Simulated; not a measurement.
The cell whose phonons are given is a generated cell of Cu: the first start was made by placing the elements on the sites of a structure type, and the end was not matched to a known phase here, so it may be hypothetical. Known forms of Cu include space group No. 225.

Phonons of a relaxed structure of Cu by density-functional perturbation theory (low response-accuracy setting, no LO–TO term) at Γ and zone-boundary points with q components 0 or ½ of the primitive reciprocal vectors. Computed with PBEsol (plane waves to 420 eV, PAW, scalar-relativistic). Γ-centred k-mesh 18×18×18, Fermi–Dirac smearing 0.05 eV. The values are rounded to 5 cm⁻¹; in metals and narrow-gap cells they move by 10 % and more with mesh and smearing.

```yaml
crystal:
  lattice:
    - [-1.41616, 1.41616, 1.41616]
    - [1.41616, -1.41616, 1.41616]
    - [1.41616, 1.41616, -1.41616]
  atoms:
    - { symbol: Cu, position: [0.00000, 0.00000, 0.00000] }
```

Space group Im-3m (No. 229), bcc (W type).

| q | wavenumbers (cm⁻¹; i marks imaginary) |
|---|---|
| Γ | 0 (×3) |
| N (½, 0, 0) | 15i, 175, 265 |
| H (½, ½, ½) | 250 (×3) |

The lowest mode at N (½, 0, 0) is very soft (15i cm⁻¹). So small a value can change sign with mesh and smearing, so it does not by itself show a dynamic instability.

Following the mode at N (½, 0, 0): The pattern moves Cu by 1.00 (largest amplitude of each element, relative to the largest of all) and lowers the symmetry to Cmcm (No. 63) in a cell of 2 atoms. On relaxation of atoms and cell together from a finite displacement it does not go back: it reaches P6₃/mmc (No. 194), hcp (Mg type), 0.03 eV/atom below the parent; volume -0.4 %.

Space group P6₃/mmc (No. 194); a = b = 2.5115 Å, c = 4.1445 Å, α = β = 90.00°, γ = 120.00°

```tsv
atom	site	symmetry	x	y	z
Cu	2c	-6m2	0.3333	0.6667	0.2500
```

No spin polarisation in the result.
